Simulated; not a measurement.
Crystals of one structure type (diamond), relaxed and computed with plane-wave PAW r²SCAN+D4.

```csv
crystal,a (Å),gap (eV)
C,3.555,4.37
Si,5.429,0.76
Ge,5.656,0.46
Sn,6.543,none
```

Not the usual ambient phase: Sn, diamond. All cells were relaxed under the symmetry of their starts (and spin orders); stability against distortions was not tested throughout. Scalar-relativistic: spin–orbit coupling is off unless named, which matters more the heavier the elements.

Potentials: the later of the program's two PAW sets.
